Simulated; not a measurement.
# NMR crystallography of Li8La7Ge10: given against relaxed positions

Start: a measured structure from the Crystallography Open Database (COD), atoms as given.

Space group Cmmm (No. 65); a = 6.9752, b = 34.0290, c = 4.5172 Å.

```csv
site,Wyckoff,site symmetry,x,y,z
Li1,8q,..m,0.1879,0.0739,0.5000
Li5,8p,..m,0.3122,0.1440,0.0000
La9,4j,m2m,0.5000,0.6601,0.5000
La11,4j,m2m,0.5000,0.7790,0.5000
La13,4i,m2m,0.5000,0.9417,0.0000
La15,2a,mmm,0.0000,0.0000,0.0000
Ge16,8p,..m,0.6799,0.7162,0.0000
Ge20,4j,m2m,0.5000,0.8729,0.5000
Ge22,4i,m2m,0.5000,0.5939,0.0000
Ge24,4h,2mm,0.3185,0.0000,0.5000
```

One atom of each set is listed; the run and its k-mesh use a cell of 25 atoms with edges of 17.37, 17.37, 4.52 Å.

The numbers come from a DFT calculation (PBE, plane waves and PAW, scalar-relativistic, 420 eV cutoff, Γ-centred 5×5×7 k-points, Fermi–Dirac smearing 0.05 eV).

The largest force at the start is 0.17 eV/Å. Relaxing the ions at fixed cell moves them by 0.031 Å at most (atom 1, Li) and 0.016 Å rms.

| site | moved (Å) | first shell before | first shell after | V_zz before (10²¹ V/m²) | η before |
| --- | --- | --- | --- | --- | --- |
| Li1 | 0.031 | 1 Li at 2.62 Å, 4 Ge at 2.67–2.83 Å | 1 Li at 2.64 Å, 4 Ge at 2.69–2.80 Å | 0.063 | 0.07 |
| Li5 | 0.013 | 1 Li at 2.62 Å, 4 Ge at 2.62–2.77 Å | 1 Li at 2.60 Å, 4 Ge at 2.62–2.76 Å | -0.053 | 0.60 |
| La9 | 0.001 | 6 Li at 3.19–3.21 Å, 6 Ge at 3.19–3.21 Å; also 2 Ge at 3.66 Å | 6 Ge at 3.19–3.21 Å, 6 Li at 3.19 Å; also 2 Ge at 3.67 Å | 7.32 | 0.34 |
| La11 | 0.005 | 9 Ge at 3.18–3.35 Å, 4 Li at 3.70 Å, 5 La at 4.01–4.06 Å; also 2 La at 4.52 Å | 9 Ge at 3.18–3.36 Å, 4 Li at 3.71 Å, 5 La at 4.00–4.06 Å; also 2 La at 4.52 Å | 5.53 | 0.29 |
| La13 | 0.009 | 6 Li at 3.18–3.20 Å, 6 Ge at 3.25–3.26 Å; also 2 Ge at 3.69 Å | 6 Li at 3.18–3.19 Å, 6 Ge at 3.25–3.26 Å; also 2 Ge at 3.70 Å | 8.53 | 0.03 |
| La15 | 0.000 | 6 Ge at 3.17–3.20 Å | 6 Ge at 3.16–3.20 Å | 7.64 | 0.21 |
| Ge16 | 0.018 | 2 Ge at 2.50–2.51 Å, 1 Li at 2.62 Å; also 4 La at 3.18–3.21 Å | 2 Ge at 2.52–2.53 Å, 1 Li at 2.62 Å; also 4 La at 3.18–3.21 Å | -7.60 | 0.76 |
| Ge20 | 0.012 | 6 Li at 2.67–2.83 Å | 6 Li at 2.67–2.80 Å | 7.67 | 0.29 |
| Ge22 | 0.002 | 6 Li at 2.70–2.77 Å, 3 La at 3.19–3.20 Å | 6 Li at 2.70–2.76 Å, 3 La at 3.19–3.20 Å | 7.86 | 0.04 |
| Ge24 | 0.010 | 1 Ge at 2.53 Å, 2 Li at 2.67 Å; also 6 La at 3.17–3.26 Å | 1 Ge at 2.55 Å, 2 Li at 2.69 Å; also 6 La at 3.16–3.26 Å | 7.93 | 0.18 |

(1) How do the gradients change?

## Answers

(1) 

| site | V_zz after | η after | change of V_zz |
| --- | --- | --- | --- |
| Li1 | 0.045 | 0.10 | -0.02 |
| Li5 | -0.056 | 0.58 | 0.00 |
| La9 | 7.49 | 0.31 | +0.17 |
| La11 | 5.33 | 0.43 | -0.20 |
| La13 | 8.67 | 0.04 | +0.14 |
| La15 | 7.46 | 0.27 | -0.18 |
| Ge16 | -8.05 | 0.70 | -0.45 |
| Ge20 | 7.46 | 0.27 | -0.21 |
| Ge22 | 7.87 | 0.07 | +0.01 |
| Ge24 | 8.25 | 0.23 | +0.32 |

The largest change of V_zz is on Ge16, from -7.60 to -8.05. In per cent, |V_zz| changes by -4 to +2 on La, -3 to +6 on Ge (all sites that start above 2).

With no gap above 0.1 eV, as in a metal, the gradients can converge slowly in k. Without spin–orbit coupling (the program notes it for La) the gradients can shift by some per cent, and by up to a factor of two, as the program warns. With these PAW files V_zz is typically within 2 to 3 % of all-electron values, but misses above 10 % occur on Li.

Run times: of two timed runs behind this (inputs of 25 atoms), the shorter took 3.2 min of wall time and the longer 6.7 min, on 2 threads of Arm Neoverse V2. Launch command: `dft run input.yaml --threads 2 --pin off --max-ram 5120MiB --backend cpu --events-out ev --progress --plain --runs-dir out`. The hosts were shared, and the program was a development build.
